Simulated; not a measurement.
Structure search for SnSbS

These are results of an electronic-structure code, DFT PBE, scalar-relativistic, plane waves, PAW, not measurements. All cells share a 420 eV cutoff and Γ-centred k meshes spaced at most about 0.3 Å⁻¹ (about 0.25 or finer for metals, 2π included). No spin polarisation.

The zero of energy is the elements' standard structures at the same level; no fitted shifts are applied. The references include grey tin.

All energies are static (0 K, no zero-point motion). Larger cells and other orderings weren't all tried, so the list isn't exhaustive. Weakly bound directions are ill-defined at this level, which has no dispersion term (P3m1), and this can change margins and order among such cells. These runs have no spin–orbit coupling, which can matter for Sb. In P3m1, P4/mmm at 29.8 Å³/atom, P4/mmm at 28.6 Å³/atom an odd number of electrons in the primitive cell allows no gap without spin; a larger cell or a magnetic state could open one. The reference form of S is held partly by dispersion forces, which this level lacks.

Invented guesses were relaxed alike, and ends that match in structure were merged. ΔE counts from the first row. Coordination counts S or Sb atoms around Sn (for each partner element, those within 1.25 times its shortest distance or 1.15 times the sum of covalent radii, where it is the nearest in units of that sum or under 1.3). The ends were matched against large subsets of the Crystallography Open Database and the Materials Project, so a missing match doesn't prove that a structure is unreported.

```
#            reached from  type and space group  atoms  Å³/atom  coordination  ΔE (meV/atom)  gap on mesh (eV)  in databases
1       SnSeS type (P3m1)        P3m1 (No. 156)      3     26.5          Sn 6              0              0.00      no match
2      YCoC type (P4/mmm)      P4/mmm (No. 123)      3     29.8          Sn 2            222              0.00      no match
3      YCoC type (P4/mmm)      P4/mmm (No. 123)      3     28.6          Sn 2            244              0.00      no match
4  BaBiAu type (P6_3/mmc)    P6_3/mmc (No. 194)      6     23.9          Sn 5            309              0.00      no match
```

The lowest: Space group P3m1 (No. 156), trigonal, a = 3.643 Å, c = 6.903 Å. Sn is surrounded by 3 S at 2.61 Å and 3 Sb at 3.18 Å; Sb is surrounded by 3 Sn at 3.18 Å, 3 S at 3.64 Å and 6 Sb at 3.64 Å; S is surrounded by 3 Sn at 2.61 Å, 3 Sb at 3.64 Å and 6 S at 3.64 Å. Its energy over the elements is −0.02 eV/atom. The formation energy is too near zero to say whether this cell lies below the elements. An observed structure of this formula, if there is one, may be missing.

Space group P3m1 (No. 156). a = 3.643 Å, b = 3.643 Å, c = 6.903 Å, α = 90.00°, β = 90.00°, γ = 120.00°
```tsv
atom	site	symmetry	x	y	z
Sn	1b	3m.	0.3333	0.6667	0.0406
Sb	1a	3m.	0.0000	0.0000	0.6948
S	1c	3m.	0.6667	0.3333	0.2646
```

The second: Space group P4/mmm (No. 123), tetragonal, a = 3.785 Å, c = 6.230 Å. Around Sn lie 2 Sb at 3.11 Å; around Sb lie 4 S at 2.68 Å and 2 Sn at 3.11 Å; S is surrounded by 4 Sb at 2.68 Å. Counting S or Sb atoms around Sn, the first has Sn 6 and the second has Sn 2. Cells relaxed within their symmetry can be saddle points.

```
Sn Sb S
1.0
     3.78528    0.00000    0.00000
     0.00000    3.78528    0.00000
     0.00000    0.00000    6.22999
Sn Sb S
1 1 1
Direct
  0.50000 0.50000 0.50000
  0.50000 0.50000 0.00000
  0.00000 0.00000 0.00000
```

Some structure types and database cells were kept out of the candidates from the start, so a known form may be missing.
